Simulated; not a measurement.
With PBEsol in a plane-wave PAW code, Li in the 9R (Sm type) structure (R-3m) relaxes to a = 3.056 Å, c = 22.497 Å. Li on 6c has 12 nearest neighbours from 3.06 Å (anticuboctahedral); Li on 3a has 12 nearest neighbours from 3.06 Å (cuboctahedral).

Electronic character: metallic (no gap).

An equation-of-state fit gives a bulk modulus of 13.6 GPa. The relaxed-ion elastic constants in GPa are C11 = 22.0, C12 = 12.4, C13 = 6.3, C14 = 1.5, C33 = 28.5, C44 = 4.8. The elastic constants imply a Debye temperature near 381 K. The highest mode at Γ lies at 282 cm^-1.

The first step of the workflow began from a Materials Project structure, measured or hypothetical; the Crystallography Open Database files this formula in space group No. 166, but the cells were not matched. It is not the phase usual at ambient conditions (space group No. 229). The cell was relaxed with PBEsol under the symmetry of its start; of distortions, only those at the zone centre were tested. As this level gives no gap, shear constants depend on the k-mesh and smearing (Fermi–Dirac, 0.1 eV here). As this level gives no gap, phonon frequencies hold no LO–TO term and depend on the k-mesh and smearing (Fermi–Dirac, 0.1 eV here). Axis ratios of metals converge slowly with the k-mesh, so a and c are less sure than the volume.

Potentials: the later of the program's two PAW sets.
